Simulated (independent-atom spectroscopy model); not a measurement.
## X-ray reflectivity of Be / SnO₂ / Ag / Si₃N₄ / MgO

Model calculation of the specular X-ray reflectivity by Parratt recursion with Névot-Croce roughness and Henke factors; no beam divergence or background; θ is the grazing angle of incidence, not 2θ. Photon energy 6930.3 eV; layers from the top.

```tsv
layer	density (g/cm³)	thickness (nm)	roughness of its top (nm)
Be	1.64	1.87	0.4
SnO₂	6.92	16.9	0.21
Ag	10.35	20.6	0.37
Si₃N₄	2.93	39.9	0.98
MgO	3.58	substrate	0.55
```

```
θ (°)  log₁₀ R
 0.06    -0.01
 0.07    -0.01
 0.08    -0.01
 0.09    -0.02
  0.1    -0.02
 0.11    -0.02
 0.12    -0.02
 0.13    -0.02
 0.14    -0.03
 0.15    -0.03
 0.16    -0.03
 0.17    -0.03
 0.18    -0.04
 0.19    -0.04
  0.2    -0.04
 0.21    -0.04
 0.22    -0.05
 0.23    -0.05
 0.24    -0.05
 0.25    -0.06
 0.26    -0.06
 0.27    -0.07
 0.28    -0.07
 0.29    -0.08
  0.3    -0.08
 0.31    -0.09
 0.32    -0.10
 0.33    -0.11
 0.34    -0.12
 0.35    -0.13
 0.36    -0.14
 0.37    -0.16
 0.38    -0.18
 0.39    -0.21
  0.4    -0.24
 0.41    -0.29
 0.42    -0.37
 0.43    -0.47
 0.44    -0.65
 0.45    -0.96
 0.46    -1.50
 0.47    -1.58
 0.48    -1.08
 0.49    -0.82
  0.5    -0.71
 0.51    -0.69
 0.52    -0.75
 0.53    -0.87
 0.54    -1.04
 0.55    -1.22
```

The reflectivity stays below one half from 0.42° on. Away from its ends the grid shows 1 minimum deeper than 0.02 in log₁₀ R, and log₁₀ R is -1.2 at 0.55°.
